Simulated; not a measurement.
A plane-wave DFT run (scalar-relativistic PAW potentials unless the input names others): input and command.

```yaml
crystal:
  lattice:
    - [-2.064795, 2.064795, 4.358979]
    - [2.064795, -2.064795, 4.358979]
    - [2.064795, 2.064795, -4.358979]
  atoms:
    - { symbol: Li, position: [0.5, 0.5, 0.0] }
    - { symbol: Li, position: [0.2243156059, 0.7243156059, 0.4486312117] }
    - { symbol: Li, position: [0.75, 0.25, 0.5] }
    - { symbol: Ta, position: [0.0, 0.0, 0.0] }
    - { symbol: O, position: [0.0, 0.5, 0.5] }
    - { symbol: O, position: [0.777859, 0.777859, 0.0] }
    - { symbol: O, position: [0.5, 0.0, 0.5] }
    - { symbol: O, position: [0.222141, 0.222141, 0.0] }
basis:
  ecutwfc: 420
kpoints:
  mp_grid: { grid: [10, 10, 10] }
hamiltonian:
  xc: lda
scf:
  occupations: { method: tetrahedron }
output:
  forces: true
  eigenvalues: true
  stress: true
```

```bash
dft run input.yaml --threads 2 --pin off --max-ram 5120MiB --backend cpu --events-out ev --progress --plain --runs-dir out
```

Abridged log:
```
Warning: output.forces, output.stress, relax.cell or npt_langevin: where a Kohn–Sham band that disperses or a degenerate level is filled in part under the method tetrahedron, the forces or the stress that this run publishes need not agree with its energy (scf.occupations.method in the input reference, under Limitations); prefer a smearing scheme for the forces or the stress
Basis set: ecut = 420 eV, 1435 PW (Γ)
Bands: 31, of which v1, the nominal top of the filled ones, is band 23 counted from 1 (22 counted from 0)
Symmetry: 2 space group operations
k-points: 282 of 1000 (time reversal used)
SCF iter   1: F=—  HF=-12518.755232 eV  |F-HF|=—  |Δ(HF+E_count)|=         —  Δρ=1.77e-2  dr2=2.05e-1  ethr=1.77e-3  ⟨swp⟩=6.4  Hψ=40226  notcnv=0
SCF iter   2: F=—  HF=-12518.724911 eV  |F-HF|=—  |Δ(HF+E_count)|=   3.03e-2  Δρ=1.39e-2  dr2=1.33e-1  ethr=4.45e-4  ⟨swp⟩=2.0  Hψ=16847  notcnv=0  defer=753
SCF iter   3: F=—  HF=-12518.692331 eV  |F-HF|=—  |Δ(HF+E_count)|=   3.26e-2  Δρ=3.07e-3  dr2=5.04e-3  ethr=2.89e-4  ⟨swp⟩=2.2  Hψ=13134  notcnv=0  defer=753
SCF iter   4: F=—  HF=-12518.690233 eV  |F-HF|=—  |Δ(HF+E_count)|=   2.10e-3  Δρ=1.80e-3  dr2=2.22e-3  ethr=1.09e-5  ⟨swp⟩=2.0  Hψ=15696  notcnv=0  defer=753
SCF iter   5: F=—  HF=-12518.689645 eV  |F-HF|=—  |Δ(HF+E_count)|=   5.88e-4  Δρ=3.84e-4  dr2=5.68e-5  ethr=4.82e-6  ⟨swp⟩=2.0  Hψ=13185  notcnv=0  defer=753
SCF iter   6: F=—  HF=-12518.689628 eV  |F-HF|=—  |Δ(HF+E_count)|=   1.70e-5  Δρ=9.32e-5  dr2=2.30e-6  ethr=1.23e-7  ⟨swp⟩=2.1  Hψ=15019  notcnv=0  defer=754
SCF iter   7: F=-12518.689627 eV  HF=-12518.689627 eV  |F-HF|=3.11e-8  |Δ(HF+E_count)|=   8.61e-7  Δρ=1.00e-5  dr2=4.88e-8  ethr=2.17e-10  ⟨swp⟩=5.8  Hψ=42477  notcnv=0
SCF 1 converged in 7 iterations: F = -12518.689627 eV  dr2 = 4.88e-8
SCF converged after 7 iterations
Stability not checked: this state was not tested for a lower state beside it, because cold or Methfessel-Paxton smearing, or corrected tetrahedra, fill the levels in a way that the test cannot read (fill_not_monotonic; see scf.lower_state_search)
Free energy (F): -12518.689627 eV
Harris-Foulkes:  -12518.689627 eV  (|F-HF|=3.11e-8)
Internal energy: -12518.689627 eV  (E = F + TS)
E sigma→0 (E₀):  -12518.689627 eV
Fermi energy:    6.825722 eV
--- Forces (eV/Å), atoms counted from 1 ---
  atom   1  Li    -0.01959249    -0.01959249     0.00000000
  atom   2  Li     0.29858124     0.29858124     0.00000000
  atom   3  Li    -0.06829326    -0.06829326     0.00000000
  atom   4  Ta    -0.04135932    -0.04135932     0.00000000
  atom   5  O     -0.04758507    -0.03680774    -0.00302670
  atom   6  O     -0.08691283     0.00196951     0.65362568
  atom   7  O     -0.03680774    -0.04758507     0.00302670
  atom   8  O      0.00196951    -0.08691283    -0.65362568
--- Stress (GPa, compression-positive) ---
      -11.406531      -0.001835       0.413894
       -0.001835     -11.406531      -0.413894
        0.413894      -0.413894     -11.685930
  P = ⅓ Tr σ = -11.4997 GPa (-114.997 kbar)
```

Apart from outputs and empty bands, the input differs from a reference run on usual settings in scf.occupations.width: 0.05 → not typed; scf.occupations.method: "gaussian" → "tetrahedron". The reference, at the same geometry (not necessarily relaxed), gave pressure -11.50 GPa, largest force 0.659 eV/Å, gap on the mesh 1.49 eV. This run converged in 7 SCF iterations (reference: 6) with an energy at zero smearing within 0.01 meV/atom of the reference's, pressure -11.50 GPa, largest force 0.659 eV/Å, gap on the mesh 1.49 eV.

It took 32 s on 2 threads of Intel(R) Xeon(R) Platinum 8488C (Sapphire Rapids), on a shared host, peak memory 0.75 GiB.